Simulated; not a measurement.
A run. Input:

Input:
```yaml
crystal:
  lattice:
    - [2.8494684899, 0.0, 0.0]
    - [0.0, 3.9227058494, 0.0]
    - [-1.4164846446, 0.0, 4.6003705696]
  atoms:
    - { symbol: Ti, position: [0.642510081, 0.75, 0.7859834648] }
    - { symbol: Ti, position: [0.357489919, 0.25, 0.2140165352] }
    - { symbol: Ni, position: [0.915126441, 0.75, 0.3294875588] }
    - { symbol: Ni, position: [0.084873559, 0.25, 0.6705124412] }
kpoints:
  mp_grid: { grid: [15, 11, 9] }
  band_path:
    path:
      - [[0.0, 0.0, 0.0], [0.0, 0.5, 0.0], [0.0, 0.5, 0.5], [0.0, 0.0, 0.5], [0.0, 0.0, 0.0], [-0.5, 0.0, 0.5], [-0.5, 0.5, 0.5], [0.0, 0.5, 0.0], [-0.5, 0.5, 0.0], [-0.5, 0.0, 0.0], [0.0, 0.0, 0.0]]  # Γ-Z-D-B-Γ-A-E-Z-C_2-Y_2-Γ
    npoints: 11
basis: { xc_grid: 2 }
hamiltonian:
  xc: lda
  pseudopotentials: { kind: paw }
scf:
  n_extra_bands: 8
  convergence: { dr2_threshold: 0.0000000001 }
  occupations: { method: gaussian, width: 0.1 }
checkpoint: { write: metal.run }
output:
  forces: true
  stress: true
  eigenvalues: true
  cutoff_correction: 700 eV
  dos:
    e_range: [-15.0, 12.0]
    de: 0.05
    nscf_kmesh: { grid: [23, 16, 14] }
    projected: { site_lists: { cell: [Ni, Ti] } }
```

Output (shortened):

```
Pseudopotential: Ti, paw, valence charge 12
Pseudopotential: Ni, paw, valence charge 18
Functional definition: SPW92
Crystal: 4 atoms, lattice volume = 51.421 Å³
Basis set: ecut = 420 eV, 1015 PW (Γ), exchange–correlation on 40×54×72 points (8 copies of the dense FFT grid, shifted against one another)
Bands: 38, of which v1, the nominal top of the filled ones, is band 30 counted from 1 (29 counted from 0)
Symmetry: 4 space group operations
Space group: P21/m (ITA 11), of the structure as read, at distance tolerance 3.7e-5 Å
k-points: 408 of 1485
SCF iter   1: F=—  HF=-16449.139117 eV  |F-HF|=—  |Δ(HF+E_count)|=         —  Δρ=2.36e-2  dr2=1.46e-1  ethr=1.77e-3  ⟨swp⟩=3.6  Hψ=47383  notcnv=0
preconditioner: auto → Kerker (q_TF=auto, 2.799 Å⁻¹)
SCF iter   2: F=—  HF=-16449.117354 eV  |F-HF|=—  |Δ(HF+E_count)|=   2.18e-2  Δρ=5.75e-3  dr2=1.19e-2  ethr=2.44e-4  ⟨swp⟩=2.7  Hψ=28449  notcnv=0  defer=696
SCF iter   3: F=—  HF=-16449.114929 eV  |F-HF|=—  |Δ(HF+E_count)|=   2.42e-3  Δρ=2.52e-3  dr2=3.27e-3  ethr=1.99e-5  ⟨swp⟩=1.0  Hψ=14843  notcnv=0  defer=696
SCF iter   4: F=—  HF=-16449.114147 eV  |F-HF|=—  |Δ(HF+E_count)|=   7.82e-4  Δρ=6.55e-4  dr2=3.10e-4  ethr=5.45e-6  ⟨swp⟩=2.1  Hψ=20466  notcnv=0  defer=696
SCF iter   5: F=—  HF=-16449.114081 eV  |F-HF|=—  |Δ(HF+E_count)|=   6.59e-5  Δρ=1.33e-4  dr2=1.15e-5  ethr=5.17e-7  ⟨swp⟩=2.0  Hψ=21080  notcnv=0  defer=696
SCF iter   6: F=—  HF=-16449.114087 eV  |F-HF|=—  |Δ(HF+E_count)|=   6.02e-6  Δρ=4.89e-5  dr2=8.52e-7  ethr=1.91e-8  ⟨swp⟩=2.0  Hψ=23568  notcnv=0  defer=696
SCF iter   7: F=—  HF=-16449.114082 eV  |F-HF|=—  |Δ(HF+E_count)|=   5.48e-6  Δρ=1.31e-5  dr2=7.39e-8  ethr=1.42e-9  ⟨swp⟩=1.2  Hψ=15046  notcnv=0  defer=696
SCF iter   8: F=—  HF=-16449.114082 eV  |F-HF|=—  |Δ(HF+E_count)|=   1.25e-8  Δρ=4.82e-6  dr2=9.42e-9  ethr=1.23e-10  ⟨swp⟩=2.0  Hψ=23419  notcnv=0  defer=696
SCF iter  10: F=-16449.114082 eV  HF=-16449.114082 eV  |F-HF|=5.09e-11  |Δ(HF+E_count)|=  7.28e-11  Δρ=3.29e-7  dr2=3.26e-11  ethr=1.00e-12  ⟨swp⟩=8.0  Hψ=60757  notcnv=0
SCF 1 converged in 10 iterations: F = -16449.114082 eV  dr2 = 3.26e-11
NSCF: frozen V_eff on 111 k-points
NSCF: frozen V_eff on 1458 k-points
SCF converged after 10 iterations
Free energy (F): -16449.114082 eV
Harris-Foulkes:  -16449.114082 eV  (|F-HF|=5.09e-11)
Internal energy: -16449.103416 eV  (E = F + TS)
E sigma→0 (E₀):  -16449.108749 eV
Entropy (-TS):   -0.010666 eV (-2.666 meV/atom)
Estimated correction to a cutoff of 700 eV: -0.008839 eV
Fermi energy:    16.768678 eV
--- Per-component energies (eV) ---
  E_band       = -866.781860
  E_kinetic    = 1119.509313
  E_local      = -9285.859555  (includes V_loc(G=0)·N_el)
  E_nonlocal   = 1291.778578
  E_hartree    = 3930.454568
  E_xc         = -367.161701
  E_vxc        = -468.395612  (∫ρ·V_xc dr)
  E_paw        = -5118.606633  (= ΣΔE_a)
  E_vpaw       = -1384.725300  (= ΣTr[D̂ρ^β])
  E_aug_tail   = 0.001094  (compensation charges beyond the density's cutoff)
  E_ewald      = -8020.739220
  E_core_change = 1.520142  (= ΣΔE_core)
  E_smearing   = -0.010666  (= −TS)
  E_closure    = 0.000000  (closes the sum)
  Σ components = -16449.114082   (vs F -16449.114082, Δ=0.00e0)
  [band-id]    e_kinetic+e_local+e_nonlocal+2·e_hartree+e_vxc+e_vpaw+e_augmentation_tail = -866.782347   (vs E_band -866.781860, Δ=-4.88e-4)
--- Forces (eV/Å), atoms counted from 1 ---
  atom   1  Ti    -0.00007505     0.00000000    -0.00006705
  atom   2  Ti     0.00007505     0.00000000     0.00006705
  atom   3  Ni    -0.00000704     0.00000000    -0.00001008
  atom   4  Ni     0.00000704     0.00000000     0.00001008
  max |Σ_I F_I| component: 0.0 eV/Å
--- Stress (GPa, compression-positive) ---
       -0.000846       0.000000      -0.002152
        0.000000      -0.001810       0.000000
       -0.002152       0.000000       0.000302
  P = ⅓ Tr σ = -0.0008 GPa (-0.008 kbar)
--- Band table (eV; the first three rows and the last of 408) ---
  k-point 0: bands = ["-86.1701", "-86.1596", "-47.0708", "-47.0082", "-47.0082", "-46.9717", "-46.9221", "-46.9122", "-39.5753", "-39.5278", "-16.2333", "-16.1944", "-16.0716", "-15.9883", "-15.9483", "-15.9069", "8.8676", "12.3485", "12.7460", "12.7585", …
  k-point 1: bands = ["-86.1701", "-86.1596", "-47.0707", "-47.0082", "-47.0082", "-46.9719", "-46.9221", "-46.9121", "-39.5740", "-39.5286", "-16.2300", "-16.1897", "-16.0750", "-15.9954", "-15.9492", "-15.9059", "8.9677", "12.3862", "12.6694", "12.7927", …
  k-point 2: bands = ["-86.1701", "-86.1596", "-47.0707", "-47.0082", "-47.0080", "-46.9723", "-46.9222", "-46.9121", "-39.5706", "-39.5311", "-16.2211", "-16.1759", "-16.0843", "-16.0151", "-15.9512", "-15.9035", "9.2591", "12.3070", "12.5585", "12.8710", …
  k-point 407: bands = ["-86.1639", "-86.1624", "-47.0539", "-47.0475", "-46.9757", "-46.9730", "-46.9437", "-46.9419", "-39.4968", "-39.4952", "-16.3822", "-16.3796", "-16.1142", "-16.1104", "-16.0393", "-16.0302", "12.3053", "12.4872", "13.0260", "13.0745", …
```

Cost: very roughly 4 core-minutes on shared cores.

Space group P2_1/m. The first step of the workflow began from a Materials Project structure, measured or hypothetical; the Crystallography Open Database files this formula in space group No. 11, but the cells were not matched. Its standing as an ambient phase is unchecked. The LDA relaxation kept the symmetry of its start; whether a distortion lowers the energy is not shown. No spin polarisation was allowed.

Potentials: the later of the program's two PAW sets.

The program is a plane-wave DFT code.
